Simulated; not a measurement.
Ta₂GeB₂ in space group P-6m2 (No. 187; Ta on 2h, Ge on 1a, B on 1b, B on 1f) at seven volumes, plane-wave PAW r²SCAN, shape and atoms relaxed at each. One row is withheld.

```
V (Å³/atom)  P (GPa)
-----------  -------
11.104         27.71
11.471         16.99
11.837             ?
12.203          0.00
12.569         -6.66
12.935        -12.33
13.301        -17.11
```

Fit the shown pressures and predict the withheld one.

Third-order Birch–Murnaghan: P = (3/2)B₀(x^(7/2) − x^(5/2))[1 + (3/4)(B′ − 4)(x − 1)] with x = (V₀/V)^(2/3). Least squares on the six rows gives V₀ = 12.203 Å³/atom, B₀ = 239.5 GPa, B′ = 4.32. At V = 11.837, x = 1.0205 and P = 7.79 GPa. The run itself gave 7.83 GPa.

The start of the workflow was typed in or built on a structure type; neither database checked (COD, Materials Project) lists it. Whether it is the stable phase at ambient conditions was not checked. Symmetry was held in the r²SCAN relaxation; its stability against distortions is not shown here. No spin polarisation was allowed. Scalar-relativistic: spin–orbit coupling is off unless named, which matters more the heavier the elements.

Potentials: the earlier of the program's two PAW sets. The files were generated under PBE; for other functionals the program regenerates the frozen cores, and for LDA and PBEsol the local potential too.
